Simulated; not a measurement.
MoS2:
```
CELL_PARAMETERS angstrom
      1.57655     0.91022     5.99819
     -1.57655     0.91022     5.99819
      0.00000    -1.82044     5.99819
ATOMIC_POSITIONS crystal
  Mo 0.99976 0.99976 0.99976
  S  0.42002 0.42002 0.42002
  S  0.24624 0.24624 0.24624
```

Relaxed with PBE+D3(BJ). Special points in fractions of this cell's reciprocal vectors: Γ (0.000, 0.000, 0.000); T (0.500, 0.500, 0.500); H2 (0.818, 0.182, 0.500); H0 (0.500, -0.182, 0.182); L (0.500, 0.000, 0.000); S0 (0.341, -0.341, 0.000); S2 (0.659, 0.000, 0.341); F (0.500, 0.000, 0.500).

Question: List the band energies nearest the valence-band maximum at these points for plane-wave PAW PBE+D3(BJ) with spin–orbit coupling.

Answer: In eV from the valence-band maximum; about four levels below and three above (degenerate sets whole), none deeper than 8.9 eV; points with the same levels are listed once.

```csv
k,below,above
Γ,-1.35 -1.35 -1.10 -1.10,1.90 1.90 1.98 1.98
T,-2.22 -2.22 0.00 0.00,2.03 2.03 2.09 2.09
H2,-2.89 -2.88 -0.89 -0.75,1.01 1.01 2.09
L,-1.64 -1.64 -1.54 -1.54,1.57 1.57 1.95 1.95
S0,-2.97 -2.96 -0.87 -0.73,0.97 0.98 2.10
F,-1.89 -1.89 -1.37 -1.37,1.51 1.51 2.10 2.10
```

Space group R3m. The cell was relaxed with PBE+D3(BJ) under the symmetry of its start. The run is not spin-polarised.

Potentials: the later of the program's two PAW sets.
